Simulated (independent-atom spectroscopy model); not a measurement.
Model calculation of the specular X-ray reflectivity by Parratt recursion with Névot-Croce roughness and Henke factors; no beam divergence or background; θ is the grazing angle of incidence, not 2θ. Photon energy 10000 eV (λ = 1.2398 Å).

**Question.** A film of Ru lies on SrTiO₃ (density 5.12 g/cm³, roughness 0.27 nm). What thickness, density and surface roughness give this curve?

```csv
θ (°),log₁₀ R
0.1,-0.01
0.15,-0.02
0.2,-0.03
0.25,-0.05
0.3,-0.08
0.35,-0.20
0.4,-0.70
0.45,-1.87
0.5,-1.38
0.55,-1.52
0.6,-2.16
0.65,-2.97
0.7,-2.32
0.75,-2.26
0.8,-2.58
0.85,-3.51
0.9,-3.56
0.95,-2.99
1,-2.98
1.05,-3.33
1.1,-4.44
1.15,-4.22
1.2,-3.62
1.25,-3.58
1.3,-3.90
1.35,-4.79
1.4,-4.78
1.45,-4.19
1.5,-4.12
1.55,-4.36
1.6,-4.93
1.65,-5.11
1.7,-4.71
1.75,-4.61
1.8,-4.76
1.85,-5.11
1.9,-5.31
1.95,-5.13
2,-5.05
2.05,-5.14
```

**Answer.** The curve was made with thickness 13.4 nm, density 10.82 g/cm³ and roughness 0.67 nm. In a fit the fringe spacing fixes the thickness, the fringe contrast, and the critical angle where the film's is the higher one, the density, and the decay at high angle the roughness. Three successive clear minima on this grid, from 1.35° to 1.9°, give λ/(2Δsin θ) ≈ 13 nm without a refraction correction.
